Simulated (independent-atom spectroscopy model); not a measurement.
Model calculation of the angle-resolved photoelectron peak ratio of a uniform film on a substrate, with effective attenuation lengths from TPP-2M inelastic mean free paths (nominal band gaps) corrected for elastic scattering by the single-scattering albedo, Dirac-Hartree-Slater cross sections, magic-angle geometry in the dipole approximation. Angles are from the surface normal. Film Nb₂O₅ (4.2 g/cm³) on GaAs (5.32 g/cm³), photon energy 1486.7 eV, peaks O 1s (film) and Ga 2p3/2 (substrate).

Attenuation lengths: 1.72 nm for the film peak in the film, 0.817 nm for the substrate peak in the film and 0.826 nm in the substrate.

Question: The model is R = R∞·[1 − exp(−d/(L_f cos θ))]/exp(−d/(L_s cos θ)), with L_f and L_s the lengths of the film and substrate peaks in the film, and R∞ = 0.6113 the ratio of the two bulk signals. How thick is the film?

| emission angle (°) | film/substrate ratio |
| --- | --- |
| 0 | 4.87 |
| 10 | 5.09 |
| 20 | 5.88 |
| 30 | 7.64 |
| 40 | 11.7 |
| 45 | 15.8 |
| 50 | 23.1 |
| 55 | 38.0 |

Answer: d = 2.0 nm. At normal emission 1 − exp(−d/L_f) = 0.688 and exp(−d/L_s) = 0.0864, which gives R ≈ 4.87.
